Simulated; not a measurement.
Starting cell, SrO2 (space group I4/mmm):

```
SrO2
1.0
   -3.47551     3.47551     6.46176
    0.00000     0.00000     6.46176
    1.73775     1.73775    -3.23088
Sr O
2 4
Direct
  0.00000   0.00000   0.00000
  0.50000   0.00000   0.00000
  0.00000   0.38711   0.00000
  0.50000   0.38711   0.00000
  0.00000   0.61289   0.00000
  0.50000   0.61289   0.00000
```

A phonon eigenvector at X = (0.5, 0.5, 0.0) is frozen into this cell: atom i moves by Q times the vector below, so Q is the largest atomic displacement, in Å. The cell is held. (q is in reciprocal vectors of the primitive cell; the cell shown is doubled to hold the pattern.)

```
atom       x       y      z
----  ------  ------  -----
Sr1    0.707  -0.707  0.000
Sr2   -0.707   0.707  0.000
O3    -0.277   0.277  0.000
O4     0.277  -0.277  0.000
O5    -0.277   0.277  0.000
O6     0.277  -0.277  0.000
```

All values below come from LDA (plane waves to 420 eV, PAW, scalar-relativistic). k mesh 13×13×13 (Γ-centred), Fermi-Dirac smearing 0.05 eV. SrO2 was relaxed with its symmetry unable to fall.

```tsv
Q (Å)	−dE/dQ from forces (eV/Å)
-0.100	1.996
-0.083	1.662
-0.067	1.329
-0.050	0.996
-0.033	0.664
-0.017	0.332
0.000	0.000
0.017	-0.332
0.033	-0.664
0.050	-0.996
0.067	-1.329
0.083	-1.662
0.100	-1.996
```

### Question
What harmonic wavenumber does the curvature at Q = 0 give?

### Answer
171 cm⁻¹. E″ = 19.91 eV/Å², M = Σ mᵢ|uᵢ|² = 185.1 u, ν̃ = 521.5·√(|E″|/M).

(A displaced cell: forces are minus the slopes of the energy, force constants its curvatures, and phonons follow from these.)
